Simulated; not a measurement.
# Ge3P4: computed properties

Level of theory: DFT PBE, scalar-relativistic, plane waves, PAW.

Plane waves to 420 eV, a k mesh through Γ of 6×6×6 on the computed 14-atom cell and Gaussian smearing (0.10 eV); no spin polarisation.

The structure is relaxed at this level of theory with its symmetry kept, and needn't be the ground state of this composition.

```cif
data_structure
_symmetry_space_group_name_H-M 'Pm-3n'
_symmetry_Int_Tables_number 223
_cell_length_a 6.7967
_cell_length_b 6.7967
_cell_length_c 6.7967
_cell_angle_alpha 90.000
_cell_angle_beta 90.000
_cell_angle_gamma 90.000
_cell_volume 313.97
loop_
_atom_site_label
_atom_site_type_symbol
_atom_site_symmetry_multiplicity
_atom_site_Wyckoff_symbol
_atom_site_fract_x
_atom_site_fract_y
_atom_site_fract_z
_atom_site_occupancy
Ge1 Ge 6 c 0.25000 0.00000 0.50000 1
P1 P 8 e 0.25000 0.25000 0.25000 1
```

Problem. Formation energy from the elements' standard states (uncorrected)?

Solution. +0.712 eV/atom.

Problem. Kohn–Sham band gap?

Solution. none (metal).

Problem. Density of states at the Fermi level?

Solution. 12.9 states/eV per cell.

Problem. Orbital (Löwdin) character within 0.5 eV of the Fermi level?

Solution. P 3p 69 %, Ge 4p 20 %.

The cell was found from a structure generator's guess, not taken from experiment. Löwdin shares on free-atom orbitals overweight diffuse shells.

Wall times with 14 atoms in the input, where recorded: PBE cell relaxation, 63 s; PBE single point, 2.6 min. They ran on one thread of Arm Neoverse V2. Launch command: `dft run input.yaml --threads 1 --pin off --max-ram 2560MiB --backend cpu --events-out ev --progress --plain --runs-dir out`. This isn't a like-for-like benchmark. The hosts were shared with other jobs. The program was a development build.
